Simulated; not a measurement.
AlN (rock salt, Fm-3m) at seven volumes, the unnamed program at the PBE level (PAW), scaled uniformly. One row is withheld.

| V (Å³/atom) | P (GPa) | gap on the k-mesh (eV) |
|---|---|---|
| 7.668 | 28.60 | 5.15 |
| 7.920 | 17.61 | 5.04 |
| 8.173 | ? | ? |
| 8.426 | 0.00 | 4.44 |
| 8.679 | -7.01 | 4.16 |
| 8.932 | -13.03 | 3.90 |
| 9.184 | -18.22 | 3.65 |

### Question
Fit the shown pressures and predict the withheld one.

### Answer
P = (3/2)B₀(x^(7/2) − x^(5/2))[1 + (3/4)(B′ − 4)(x − 1)] with x = (V₀/V)^(2/3). Least squares on the six rows gives V₀ = 8.426 Å³/atom, B₀ = 251 GPa, B′ = 4.00. At V = 8.173, x = 1.0205 and P = 8.13 GPa. The run itself gave 8.15 GPa.

### Question
Do the same for the gap.

### Answer
A parabola in y = ln(V/V₀) gives E_g = 4.46 + (-8.8)y + (-10)y² eV; at y = -0.0305 that is 4.71 eV. The run gave 4.73 eV. The parabola smooths over a kink: from 7.920 to 7.668 Å³/atom the gap grows far less than the other rows would suggest, a sign that another band edge sets it at the smallest volume. The negative y² term comes from this kink, not from the bending of one band edge's trend.

This is a known high-pressure phase of the composition, relaxed here at zero pressure and then scaled to the other volumes, all without thermal motion. Symmetry was held in the PBE relaxation; its stability against distortions is not shown here.

Potentials: the earlier of the program's two PAW sets.
